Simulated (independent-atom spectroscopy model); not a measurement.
# Mn₂InSbPd₄: ion backscattering

Material: Mn₂InSbPd₄, density 9.584 g/cm³ (from a DFT-relaxed cell). Calculated for a thin film: kinematic factor at the mean atomic weight, Rutherford cross section in the laboratory frame with L'Ecuyer screening, area = atoms × cross section. Energy loss, isotope splitting and nuclear resonances are left out, resolution is ideal, and atoms about as light as the ion give no peak.

Conditions: 2 MeV ⁴He ions, scattering angle 160°.

```
energy (keV)  assignment  relative intensity  kinematic factor  cross section (b/sr)
        1507          Mn                14.7            0.7534                 0.849
        1728          Pd               100.0            0.8642                  2.88
        1747          In                28.4            0.8735                  3.27
        1760          Sb                30.7            0.8802                  3.54
```
